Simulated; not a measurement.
Ca4Bi2O in space group I4/mmm (No. 139; Ca on 4e, Ca on 4c, Bi on 4e, O on 2b) under volume change, r²SCAN (plane waves, PAW), shape and atoms relaxed at each volume.

```csv
V (Å³/atom),E − E(relaxed) (meV/atom),P (GPa),gap on the k-mesh (eV)
24.065,38.9,5.69,1.02
24.858,16.3,3.49,1.08
25.651,3.9,1.61,1.14
26.445,0.0,0.00,1.19
27.238,3.5,-1.37,1.23
28.031,13.2,-2.53,1.27
28.825,28.3,-3.52,1.30
```

What does a third-order Birch–Murnaghan fit give for V₀, B₀ and B′?

V₀ = 26.45 Å³/atom, B₀ = 49.2 GPa, B′ = 4.3.

How does the gap respond to pressure near equilibrium?

dE_g/d ln V ≈ 1.6 eV, so dE_g/dP = −(dE_g/d ln V)/B₀ ≈ -32 meV/GPa (for the gap sampled on this mesh).

The workflow started from a Materials Project entry (that database holds measured and hypothetical structures alike); the Crystallography Open Database copy checked does not list it. Whether it is the stable phase at ambient conditions was not checked. The cell was relaxed with r²SCAN under the symmetry of its start; its stability against distortions is not shown here. Scalar-relativistic: spin–orbit coupling is off unless named, which matters more the heavier the elements.

Potentials: the later of the program's two PAW sets.
